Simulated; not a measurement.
Here is the system:

Ti₂B:
```xyz
3
Lattice="1.5826 0.9137 4.7140 -1.5826 0.9137 4.7140 0.0000 -1.8275 4.7140" Properties=species:S:1:pos:R:3 pbc="T T T"
Ti     0.0000     0.0000    10.6337
Ti     0.0000     0.0000     3.5082
B      0.0000     0.0000     0.0000
```

This is the PBE+D3(BJ)-relaxed structure.

Task: All from the unnamed program at the PBE+D3(BJ) level (PAW), unless another level is named. Predict the electronic character.

Result: metallic (no gap).

Task: Predict the density of states at the Fermi level.

Result: 1.1 states/eV per atom (mean over ±0.08 eV).

Task: What about the formation energy from the elements (no fitted shifts)?

Result: -0.26 eV/atom.

Space group R-3m. The start of the workflow was typed in or built on a structure type; neither database checked (COD, Materials Project) lists it. Whether it is the stable phase at ambient conditions was not checked. The cell was relaxed with PBE+D3(BJ) under the symmetry of its start; whether a distortion lowers the energy is not shown. The run is not spin-polarised. The volume moved by -28 % from the start of the relaxation. The references are the lowest solids computed at this level, not always the standard phases.

Potentials: the earlier of the program's two PAW sets.
